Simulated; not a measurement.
ZnGeP2 (chalcopyrite)

```
ZnGeP2
1.0
   -2.74998     2.74998     5.42257
    2.74998    -2.74998     5.42257
    2.74998     2.74998    -5.42257
Zn Ge P
2 2 4
Cartesian
  0.00000   2.74998   2.71128
  0.00000   0.00000   0.00000
  2.74998   0.00000   2.71128
  0.00000   0.00000   5.42257
  1.37499   1.39318  -1.35564
  1.37499   1.35681   4.06692
  4.10679   1.37499   1.35564
 -1.35681   1.37499   6.77821
```

This relaxed cell (volume V₀) is scaled evenly in all directions, its shape held. The atoms relax within the cell's symmetry.

These are PBE (plane waves to 420 eV, PAW, scalar-relativistic) values and carry that method's errors. k mesh 9×9×9 (Γ-centred), Fermi-Dirac smearing 0.05 eV. Energies are smeared free energies. Relaxed ZnGeP2 has the space group of a phase filed in the COD or a table of measured cells, and wasn't matched to it further. The PAW data are the program's earlier set. ZnGeP2 was relaxed with its symmetry unable to fall. The zero of ΔE is the relaxed starting cell.

**Question.** Predict the ΔE (eV/atom) at V/V₀ = 0.900, 0.925, 0.950, 0.975, 1.025, 1.050, 1.075, 1.100.

**Answer.** 
| V/V₀ | ΔE (eV/atom) |
|---|---|
| 0.900 | 0.0578 |
| 0.925 | 0.0309 |
| 0.950 | 0.0131 |
| 0.975 | 0.0031 |
| 1.025 | 0.0028 |
| 1.050 | 0.0108 |
| 1.075 | 0.0233 |
| 1.100 | 0.0397 |

(Under strain, the slope of the energy per volume gives the stress and its curvature an elastic modulus.)
